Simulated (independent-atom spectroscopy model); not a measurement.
Model calculation of the refractive index n = 1 − δ + i β from Henke atomic scattering factors, independent atoms; the tables cover 30 eV to 30 keV.

The intended calculation: La₅AgS₈, density 5.29 g/cm³, photon energy 2293.2 eV.

Q: This was typed. What does the program do?

```yaml
formula: La8AgS5
density: 5.29   # g/cm3
photon_energy: 2293.2   # eV
```

A: It runs and returns δ = 1.565e-04, β = 3.671e-05. The atom counts were typed in reverse order, La₈AgS₅ for La₅AgS₈. The sound input gives δ = 1.591e-04 and β = 3.165e-05.
